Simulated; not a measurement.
KAl4: competing structures

Theory: DFT PBE, scalar-relativistic, plane waves, PAW. Settings: cutoff 420 eV, Γ-centred meshes spaced at most about 0.3 Å⁻¹, and about 0.25 Å⁻¹ or finer for metals (2π included), Gaussian smearing. No spin polarisation.

The zero of energy is the elements' standard structures at the same level; no fitted shifts are applied.

Temperature and zero-point effects are left out. Larger cells and other orderings weren't all tried, so the list isn't exhaustive.

Invented guesses were relaxed alike, and ends that match in structure were merged. ΔE counts from the first row. Coordination counts all near atoms (those within 1.25 times the shortest distance at each site; a plus sign parts nearer from farther groups; a slash parts the counts of unlike sites). The ends were matched against large subsets of the Crystallography Open Database and the Materials Project, so a missing match doesn't prove that a structure is unreported.

```tsv
#	reached from	type and space group	atoms	Å³/atom	coordination	ΔE (meV/atom)	gap on mesh (eV)	in databases
1	random cell	P4/mmm (No. 123)	5	27.0	K 2+4, Al 5	0	0.00	no match
2	random cell	P6/mmm (No. 191)	5	26.7	K 6, Al 2+3/2+6	152	0.00	no match
3	Hg4Pt type (Im-3m)	Im-3m (No. 229)	5	32.3	K 8, Al 2+6	944	0.00	no match
```

The lowest: Space group P4/mmm (No. 123), tetragonal, a = 3.849 Å, c = 9.124 Å. K is surrounded by 2 Al at 3.26 Å, 4 K at 3.85 Å and 8 Al at 4.17 Å; Al on its first site is surrounded by 5 Al at 2.60–2.72 Å and 1 K at 3.26 Å; around Al on its second site lie 5 Al at 2.72–2.82 Å, 8 Al at 3.84–3.85 Å and 4 K at 4.17 Å. Its energy over the elements is +0.35 eV/atom. It can't be a ground state, since the elements alone are lower. An observed structure of this formula, if there is one, may be missing.

```
K Al
1.0
     3.84946    0.00000    0.00000
     0.00000    3.84946    0.00000
     0.00000    0.00000    9.12402
K Al
1 4
Direct
  0.00000 0.00000 0.50000
  0.00000 0.00000 0.14249
  0.00000 0.00000 0.85751
  0.50000 0.50000 0.84560
  0.50000 0.50000 0.15440
```

The second: Space group P6/mmm (No. 191), hexagonal, a = 5.433 Å, c = 5.223 Å. Around K lie 6 Al at 3.14 Å; Al on its first site has 2 Al at 2.61 Å, 3 K at 3.14 Å and 3 Al at 3.14 Å; around Al on its second site lie 2 Al at 2.61 Å and 3 Al at 3.14 Å. Counting all near atoms, the first has K 2+4, Al 5 and the second has K 6, Al 2+3/2+6. Cells relaxed within their symmetry can be saddle points.

```xyz
5
Lattice="5.4329 0.0000 0.0000 -2.7164 4.7050 0.0000 0.0000 0.0000 5.2232" Properties=species:S:1:pos:R:3 pbc="T T T"
K     0.0000    0.0000    0.0000
Al    0.0000    3.1367    0.0000
Al    2.7164    1.5683    0.0000
Al    0.0000    3.1367    2.6116
Al    2.7164    1.5683    2.6116
```

Some types were kept out of the candidates beforehand, so the set may lack a known form.
